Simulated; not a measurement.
## BiO$_{2}$ under strains and displacements

These are results of DFT PBEsol, scalar-relativistic, plane waves, PAW, not measurements.

Cutoff 420 eV; k points 14×14×14 on the computed 3-atom cell (Γ-centred); Gaussian smearing, width 0.10 eV; no spin polarisation.

Reference cell:

```
Bi O
1.0
     0.00000    2.75570    2.75570
     2.75570    0.00000    2.75570
     2.75570    2.75570    0.00000
Bi O
1 2
Direct
  0.00000 0.00000 0.00000
  0.75000 0.75000 0.75000
  0.25000 0.25000 0.25000
```

Each variant moves atoms of this cell by the vectors given, if any (Å), and then applies a symmetric strain (tensor components, Cartesian axes). The reference cell isn't relaxed at this level. Energies are per atom at zero smearing, counted from the lowest variant. Pressure is positive in compression.

1. strain (xx yy zz yz xz xy, %) 1.06 1.06 1.06 0.00 0.00 0.00
2. strain (xx yy zz yz xz xy, %) -3.21 -3.21 -3.21 0.00 0.00 0.00
3. strain (xx yy zz yz xz xy, %) 3.39 3.39 3.39 0.00 0.00 0.00
4. strain (xx yy zz yz xz xy, %) -2.72 -2.72 -2.72 0.00 0.00 0.00
5. strain (xx yy zz yz xz xy, %) 1.93 1.93 1.93 0.00 0.00 0.00

Q: Order the variants by energy, lowest first.

A: 4 (0.0 meV/atom), 2 (11.1 meV/atom), 1 (13.5 meV/atom), 5 (37.2 meV/atom), 3 (90.7 meV/atom).

Q: Order them by pressure, highest first.

A: 2 (10.80 GPa), 4 (7.90 GPa), 1 (-8.78 GPa), 5 (-11.38 GPa), 3 (-14.98 GPa).

Spin–orbit coupling is left out, which can shift energies with elements as heavy as these. 

Timing: 5 timed runs behind this (PBEsol single point; inputs of 3 atoms) took 8.6 to 12 s of wall time each (median 11 s), on one thread (processor not recorded). Launch command: `dft run input.yaml --threads 1 --pin off --max-ram 1331MiB --backend cpu --events-out ev --progress --plain --runs-dir out`. The program was a development build.
